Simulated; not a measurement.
SiS₂, first-principles data

SiS2:
```
CELL_PARAMETERS angstrom
     -2.70675     4.77539     2.76340
      2.70675    -4.77539     2.76340
      2.70675     4.77539    -2.76340
ATOMIC_POSITIONS crystal
  S  0.11940 0.21679 0.33620
  S  0.88060 0.78321 0.66380
  S  0.61940 0.28321 0.90261
  S  0.38060 0.71679 0.09739
  Si 0.75000 0.75000 0.00000
  Si 0.25000 0.25000 0.00000
```

Space group Ibam (No. 72); conventional cell a = 5.413 Å, b = 9.551 Å, c = 5.527 Å, α = 90.00°, β = 90.00°, γ = 90.00°.

Method: PBE+D3(BJ) (plane waves, PAW). Geometry: relaxed at this level of theory. Other levels are named where they apply.

### Cell and energy

```json
{
  "volume_per_atom": "23.81 Å³",
  "density": "2.14 g/cm³",
  "Formation energy from the elements (no fitted shifts)": "-0.66 eV/atom"
}
```

### Electronic structure

```json
{
  "band_gap": "2.61 eV (indirect)",
  "valence_band_maximum": "on the Σ0–Γ line, 18 % of the way from Σ0 (k = 0.271, -0.271, -0.271 in fractions of the reciprocal vectors)",
  "conduction_band_minimum": "on the G0–X line, 62 % of the way from G0 (k = 0.438, 0.438, -0.438 in fractions of the reciprocal vectors) (2 equivalent valleys)",
  "smallest_direct_gap_on_the_standard_path": "2.98 eV",
  "electron_effective_mass": "0.69, 0.75, 2.0 mₑ (principal values)",
  "hole_effective_mass": "1.1, 1.3, 3.1 mₑ (principal values)",
  "HSE06 gap on the PBE+D3(BJ) cell": "3.71 eV"
}
```

### Mechanics

```json
{
 "Bulk modulus (Birch–Murnaghan fit)": "12.0 GPa",
 "Pressure derivative B′": "8.2"
}
```

### Charges

```json
{
 "bader_charges": "S -1.28, Si +2.56 e"
}
```

The PBE+D3(BJ) relaxation kept the symmetry of its start. The references are the lowest solids computed at this level, not always the standard phases.

Potentials: the later of the program's two PAW sets.
